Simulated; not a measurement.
**Ga4SnS7 — 119Sn Mössbauer parameters**

Cell: a refined structure from the COD, ions relaxed with PBE at fixed cell.

Space group Pc (No. 7); a = 7.2690, b = 6.3610, c = 12.4080 Å, β = 106.56°.

| site | Wyckoff | site symmetry | x | y | z |
| --- | --- | --- | --- | --- | --- |
| Ga1 | 2a | 1 | 0.3763 | 0.4237 | 0.3309 |
| Ga3 | 2a | 1 | 0.6327 | 0.9251 | 0.3246 |
| Ga5 | 2a | 1 | 0.4995 | 0.7529 | 0.5655 |
| Ga7 | 2a | 1 | 0.1252 | 0.9383 | 0.3218 |
| Sn | 2a | 1 | 0.9743 | 0.6200 | 0.5191 |
| S11 | 2a | 1 | 0.0835 | 0.2744 | 0.2579 |
| S13 | 2a | 1 | 0.7362 | 0.9407 | 0.5181 |
| S15 | 2a | 1 | 0.6118 | 0.2662 | 0.2617 |
| S17 | 2a | 1 | 0.3409 | 0.7561 | 0.2477 |
| S19 | 2a | 1 | 0.2166 | 0.9356 | 0.5160 |
| S21 | 2a | 1 | 0.8581 | 0.7318 | 0.2762 |
| S23 | 2a | 1 | 0.4967 | 0.4134 | 0.5175 |

One atom of each set is listed.

All values are calculated (DFT, PBE, plane waves and PAW, scalar-relativistic, 420 eV cutoff, Γ-centred 4×5×3 k-points, Fermi–Dirac smearing 0.02 eV), not measured.

Isomer shifts (against SnO₂) follow from the electron density at the nucleus, δ = α(ρ − ρ₀), with α = 0.099 mm s⁻¹ a₀³ and ρ₀ = 183191.44 a₀⁻³ from a line fitted to 8 measured compounds at this level of theory (rms miss 0.12 mm/s). ΔE_Q = ½eQV_zz(1 + η²/3)^½ with Q = -0.132 b for the 23.9 keV state.

Task: What would the 119Sn spectrum's parameters be?

Result: 

```tsv
site	atoms	first shell	ρ − ρ₀ (a₀⁻³)	δ (mm/s)	ΔE_Q (mm/s)	η
Sn	2	4 S at 2.67–2.98 Å	36.0	3.56	1.16	0.39
```

The shift of Sn is typical of Sn(II), and the large splitting points to a stereochemically active lone pair.

Without spin–orbit coupling (the program notes it for Sn) the gradients can shift by some per cent, and by up to a factor of two, as the program warns. Shifts outside the range of the fitted compounds (-0.5 to 3.2 mm/s for Sn) are extrapolations.

Timing: the run behind this (24 atoms in its input) took 6.5 min on 2 threads of Intel Xeon at 2.5 GHz (Skylake/Cascade Lake), with a peak memory of 2.1 GiB. Command: `dft run input.yaml --threads 2 --pin off --max-ram 5120MiB --backend cpu --events-out ev --progress --plain --runs-dir out`. The host was shared, and the program was a development build.
